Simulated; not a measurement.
LiCl (wurtzite, P6_3mc) at seven volumes, the unnamed program at the HSE06 level (PAW), shape and atoms relaxed at each. One row is withheld.

```csv
V (Å³/atom),P (GPa),gap on the k-mesh (eV)
18.729,2.95,7.69
19.347,?,?
19.964,0.84,7.44
20.582,0.01,7.33
21.199,-0.70,7.22
21.817,-1.31,7.12
22.434,-1.83,7.03
```

Task: Fit the shown pressures and predict the withheld one.

Result: P = (3/2)B₀(x^(7/2) − x^(5/2))[1 + (3/4)(B′ − 4)(x − 1)] with x = (V₀/V)^(2/3). Least squares on the six rows gives V₀ = 20.590 Å³/atom, B₀ = 25.5 GPa, B′ = 4.19. At V = 19.347, x = 1.0424 and P = 1.81 GPa. The run itself gave 1.81 GPa.

Task: Do the same for the gap.

Result: A parabola in y = ln(V/V₀) gives E_g = 7.33 + (-3.6)y + (2)y² eV; at y = -0.0623 that is 7.56 eV. The run gave 7.56 eV.

The workflow started from a Materials Project entry (that database holds measured and hypothetical structures alike); the Crystallography Open Database copy checked does not list it. It is not the phase usual at ambient conditions (space group No. 225). The HSE06 relaxation kept the symmetry of its start; its stability against distortions is not shown here.

Potentials: the later of the program's two PAW sets.
